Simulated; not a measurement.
In PBE (plane waves, PAW), MgSe in the zinc blende structure (F-43m) relaxes to a = 5.995 Å. Se has 4 nearest neighbours from 2.60 Å (tetrahedral); Mg has 4 nearest neighbours from 2.60 Å (tetrahedral). Its formation energy from the elements is -1.26 eV/atom, with no fitted shifts.

It is gapped at this level: 2.54 eV (direct). The valence maximum lies at Γ and the conduction minimum at Γ. The screened hybrid HSE06 puts the gap at 3.51 eV. Gap from PBE with spin–orbit coupling: 2.42 eV. Electrons at the band edge weigh 0.19 mₑ (isotropic).

The bulk modulus is 449 kbar. The relaxed-ion elastic constants in GPa are C11 = 57.3, C12 = 38.8, C44 = 23.5. The elastic constants imply a Debye temperature near 252 K. Perturbation theory gives ε∞ = 4.67. Letting the ions move raises it to ε0 = 7.30. Born charges are Se -1.91, Mg +1.91 e. The phonon dispersion is stable (no imaginary branch). Without the LO–TO term the highest mode at Γ lies at 261 cm^-1. Bader charges are Se -1.60, Mg +1.60 e.

A made-up cell: these elements were put on the sites of a structure type; the Crystallography Open Database copy checked does not list it. COD files the formula under space group No. 225. Whether it is the stable phase at ambient conditions was not checked. The PBE relaxation kept the symmetry of its start. The references are the lowest solids computed at this level, not always the standard phases. Spin–orbit coupling is left out wherever it is not named.

Potentials: the later of the program's two PAW sets.
